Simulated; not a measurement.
ScBRh₃ (cubic perovskite, space group No. 221) at seven volumes, plane-wave PAW PBE, scaled uniformly. One row is withheld.

| V (Å³/atom) | P (GPa) |
|---|---|
| 12.704 | 23.09 |
| 13.123 | 14.08 |
| 13.542 | 6.46 |
| 13.961 | 0.01 |
| 14.380 | -5.44 |
| 14.799 | -10.04 |
| 15.217 | ? |

Question: Fit the shown pressures and predict the withheld one.

Answer: P = (3/2)B₀(x^(7/2) − x^(5/2))[1 + (3/4)(B′ − 4)(x − 1)] with x = (V₀/V)^(2/3). Least squares on the six rows gives V₀ = 13.962 Å³/atom, B₀ = 197 GPa, B′ = 4.56. At V = 15.217, x = 0.9442 and P = -13.94 GPa. The run itself gave -13.93 GPa.

Space group Pm-3m (cubic perovskite). The workflow started from an entry of the Crystallography Open Database (COD). Its standing as an ambient phase is unchecked. Symmetry was held in the PBE relaxation; its stability against distortions is not shown here. The run is not spin-polarised.

Potentials: the later of the program's two PAW sets.
